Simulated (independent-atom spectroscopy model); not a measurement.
## X-ray fluorescence of CeB₂Rh₃

Material: CeB₂Rh₃, density 9.761 g/cm³ (from a cell in the Crystallography Open Database). Calculated with the Sherman equation for a thick sample under monochromatic light: primary fluorescence only, ideal detector. Only a fixed set of main lines is modelled (Kα, Kβ; from Sc Lℓ, Lη, Lα, Lβ1-4,6,15, Lγ1-3; from Gd Mα and Mβ, which are rough), and Siegbahn partners within 80 eV are merged at their weighted mean. Lines under 1 keV or 0.3 % are left out.

Conditions: 17.479 keV photons, incidence 90°, take-off 30° from the surface.

```
energy (keV)  assignment  relative intensity  depth (μm)
       2.377       Rh Lℓ                 1.2        0.49
       2.519       Rh Lη                0.39        0.56
       2.696    Rh Lα1,2                43.4        0.66
       2.834      Rh Lβ1                17.3        0.74
       2.906    Rh Lβ3,4                10.2        0.79
       2.923      Rh Lβ6                0.36        0.80
       3.001   Rh Lβ2,15                 3.7        0.85
       3.144      Rh Lγ1                0.70        0.44
       3.364    Rh Lγ2,3                0.90        0.41
       4.289       Ce Lℓ                 2.9        0.66
       4.730       Ce Lη                 1.5        0.84
       4.838    Ce Lα1,2               100.0        0.89
       5.263      Ce Lβ1                72.6         1.1
       5.276      Ce Lβ4                15.4         1.1
       5.363      Ce Lβ3                24.4         1.2
       5.434      Ce Lβ6                 1.2         1.2
       5.613   Ce Lβ2,15                23.5         1.3
       6.054      Ce Lγ1                13.3         1.2
       6.335    Ce Lγ2,3                10.0         1.2
```

The depth is the 1/e sampling depth of each line in this geometry.

No peak is listed for B: its lines are not excited, lie outside the range or fall under the cut.
